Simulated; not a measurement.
# Does relaxation matter for the field gradients of CdS with Sn replacing Cd?

Start: a supercell of CdS (wurtzite type, P6_3mc) built from a structure deposited in the COD, with all atoms left at the host's positions.

```xyz
48
Lattice="8.3000 0.0000 0.0000 -6.2250 10.7820 0.0000 0.0000 0.0000 13.4740" Properties=species:S:1:pos:R:3 pbc="T T T"
Sn    0.0000    2.3960    0.0000
Cd    0.0000    2.3960    6.7370
Cd   -2.0750    5.9900    0.0000
Cd   -2.0750    5.9900    6.7370
Cd   -4.1500    9.5840    0.0000
Cd   -4.1500    9.5840    6.7370
Cd    4.1500    2.3960    0.0000
Cd    4.1500    2.3960    6.7370
Cd    2.0750    5.9900    0.0000
Cd    2.0750    5.9900    6.7370
Cd    0.0000    9.5840    0.0000
Cd    0.0000    9.5840    6.7370
Cd    2.0750    1.1980    3.3685
Cd    2.0750    1.1980   10.1055
Cd    0.0000    4.7920    3.3685
Cd    0.0000    4.7920   10.1055
Cd   -2.0750    8.3860    3.3685
Cd   -2.0750    8.3860   10.1055
Cd    6.2250    1.1980    3.3685
Cd    6.2250    1.1980   10.1055
Cd    4.1500    4.7920    3.3685
Cd    4.1500    4.7920   10.1055
Cd    2.0750    8.3860    3.3685
Cd    2.0750    8.3860   10.1055
S     0.0000    2.3960    2.5264
S     0.0000    2.3960    9.2634
S    -2.0750    5.9900    2.5264
S    -2.0750    5.9900    9.2634
S    -4.1500    9.5840    2.5264
S    -4.1500    9.5840    9.2634
S     4.1500    2.3960    2.5264
S     4.1500    2.3960    9.2634
S     2.0750    5.9900    2.5264
S     2.0750    5.9900    9.2634
S     0.0000    9.5840    2.5264
S     0.0000    9.5840    9.2634
S     2.0750    1.1980    5.8949
S     2.0750    1.1980   12.6319
S     0.0000    4.7920    5.8949
S     0.0000    4.7920   12.6319
S    -2.0750    8.3860    5.8949
S    -2.0750    8.3860   12.6319
S     6.2250    1.1980    5.8949
S     6.2250    1.1980   12.6319
S     4.1500    4.7920    5.8949
S     4.1500    4.7920   12.6319
S     2.0750    8.3860    5.8949
S     2.0750    8.3860   12.6319
```

Atoms are numbered from 1 in the order listed; like atoms form one site, named after its first atom.

Computed with an electronic-structure code: DFT, PBE, plane waves and PAW, scalar-relativistic, 420 eV cutoff, Γ-centred 3×2×2 k-points, Fermi–Dirac smearing 0.01 eV.

The largest force at the start is 1.3 eV/Å. Relaxing the ions at fixed cell moves them by 0.399 Å at most (atom 1, Sn) and 0.130 Å rms.

| site | atom | moved (Å) | first shell before | first shell after | V_zz before (10²¹ V/m²) | η before |
| --- | --- | --- | --- | --- | --- | --- |
| Sn | 1 | 0.399 | 4 S at 2.53–2.54 Å | 4 S at 2.67–2.77 Å | -0.25 | 0.61 |
| Cd2 | 2 | 0.032 | 4 S at 2.53–2.54 Å | 4 S at 2.53–2.55 Å | -0.18 | 0.02 |
| Cd3 | 3 | 0.042 | 4 S at 2.53–2.54 Å | 4 S at 2.52–2.54 Å | 1.01 | 0.57 |
| Cd4 | 4 | 0.020 | 4 S at 2.53–2.54 Å | 4 S at 2.53 Å | -0.33 | 0.10 |
| Cd5 | 5 | 0.108 | 4 S at 2.53–2.54 Å | 4 S at 2.52–2.54 Å | 1.11 | 0.21 |
| Cd7 | 7 | 0.131 | 4 S at 2.53–2.54 Å | 4 S at 2.52–2.54 Å | 1.00 | 0.87 |
| Cd9 | 9 | 0.137 | 4 S at 2.53–2.54 Å | 4 S at 2.52–2.54 Å | 0.97 | 0.53 |
| Cd11 | 11 | 0.124 | 4 S at 2.53–2.54 Å | 4 S at 2.51–2.54 Å | 1.04 | 0.36 |
| Cd13 | 13 | 0.175 | 4 S at 2.53–2.54 Å | 4 S at 2.52–2.53 Å | 1.04 | 0.95 |
| Cd16 | 16 | 0.129 | 4 S at 2.53–2.54 Å | 4 S at 2.53–2.54 Å | 0.53 | 0.24 |
| Cd17 | 17 | 0.070 | 4 S at 2.53–2.54 Å | 4 S at 2.53–2.54 Å | -0.56 | 0.06 |
| Cd19 | 19 | 0.076 | 4 S at 2.53–2.54 Å | 4 S at 2.53–2.54 Å | 1.05 | 0.94 |
| S25 | 25 | 0.262 | 1 Sn at 2.53 Å, 3 Cd at 2.54 Å | 3 Cd at 2.52–2.53 Å, 1 Sn at 2.74 Å | 0.26 | 0.14 |
| S38 | 38 | 0.261 | 3 Cd at 2.53–2.54 Å, 1 Sn at 2.54 Å | 3 Cd at 2.54–2.57 Å, 1 Sn at 2.67 Å | -0.19 | 0.59 |
| S40 | 40 | 0.300 | 3 Cd at 2.53–2.54 Å, 1 Sn at 2.54 Å | 3 Cd at 2.52–2.53 Å, 1 Sn at 2.74 Å | -0.16 | 0.61 |
| S44 | 44 | 0.398 | 3 Cd at 2.53–2.54 Å, 1 Sn at 2.54 Å | 3 Cd at 2.51–2.52 Å, 1 Sn at 2.77 Å | -0.22 | 0.36 |

Q: What are V_zz and η after the relaxation?

A: 

| site | atom | V_zz after | η after | change of V_zz |
| --- | --- | --- | --- | --- |
| Sn | 1 | 2.62 | 0.76 | +2.87 |
| Cd2 | 2 | 1.43 | 0.17 | +1.61 |
| Cd3 | 3 | 1.19 | 0.71 | – |
| Cd4 | 4 | 0.24 | 0.85 | +0.57 |
| Cd5 | 5 | 1.98 | 0.62 | – |
| Cd7 | 7 | -1.25 | 0.44 | – |
| Cd9 | 9 | -2.23 | 0.63 | – |
| Cd11 | 11 | -2.78 | 0.52 | – |
| Cd13 | 13 | -2.01 | 0.98 | – |
| Cd16 | 16 | 2.20 | 0.65 | +1.67 |
| Cd17 | 17 | 0.57 | 0.98 | +1.13 |
| Cd19 | 19 | -1.21 | 0.52 | – |
| S25 | 25 | -2.89 | 0.24 | -3.15 |
| S38 | 38 | 2.36 | 0.23 | +2.55 |
| S40 | 40 | -3.44 | 0.10 | -3.28 |
| S44 | 44 | -4.29 | 0.12 | -4.07 |

The largest change of V_zz along a kept axis is on S44, from -0.22 to -4.29. Small gradients that grow severalfold: S25 (0.26 to -2.89), Sn (-0.25 to 2.62), S38 (-0.19 to 2.36), Cd2 (-0.18 to 1.43) and 5 more sites. Where |V_zz| stays above 0.1 and the axes keep their order, η moves most on Cd17, from 0.06 to 0.98. On Cd16, Sn, S38, S40, S31, S36, S30 (not all in the table) V_xx and V_yy change places (or their axes turn by over 50°), so the two values of η hide a larger change. V_zz changes sign on Cd17 (axis turned by 16°), Cd4 (axis turned by 37°), S25 (same axis), Sn (axis turned by 40°), S38 (axis turned by 15°), Cd2 (axis turned by 12°), Cd10 (axis turned by 41°), S39 (axis turned by 34°) and 1 more site (not all in the table). On Cd5, Cd19, Cd13, Cd11, Cd3, Cd7, Cd9, Cd15 and 22 more sites (not all in the table) the largest principal value lies along another axis in the second run, so the two V_zz can't be compared directly. The table leaves out 32 of the 48 sites, with |V_zz| up to 2.69; their tensors move by 2.35 at most along any direction. The statements above cover all sites. The electronic state changes along with the positions (a gap opens), so the changes aren't those of geometry alone. The host's own positions weren't relaxed first, so part of the change far from the defect can be the host's relaxation.

The defect repeats with the cell of 48 atoms, so it feels its images: sites between two images don't show the values beside a lone defect, and zeros or small values of η there can come from the images' arrangement. Cd and S carry a gradient in the pure host already, so the values there aren't the defect's effect alone. Without spin–orbit coupling (the program notes it for Cd and Sn) the gradients can shift by some per cent, and by up to a factor of two, as the program warns.
Before: The run isn't spin-polarised, and a state with spin may lie lower. The defect cell has no gap above 0.1 eV on its mesh, so the values can hang on the smearing and the k-mesh. The neighbours have not yet relaxed around the defect (largest force 1.3 eV/Å), so a real crystal will differ.
After: With a gap of 0.6 eV on this mesh, small gradients can still move by 0.1 × 10²¹ V/m² or more as the k-mesh gets denser.

Time and hardware: of two timed runs behind this (inputs of 48 atoms), the shorter needed 2.9 min of wall time and the longer 14 min, on 4 threads of Arm Neoverse V2. Launch command: `dft run input.yaml --threads 4 --pin off --max-ram 10240MiB --backend cpu --events-out ev --progress --plain --runs-dir out`. The machines were shared with other jobs. The program was a development build.
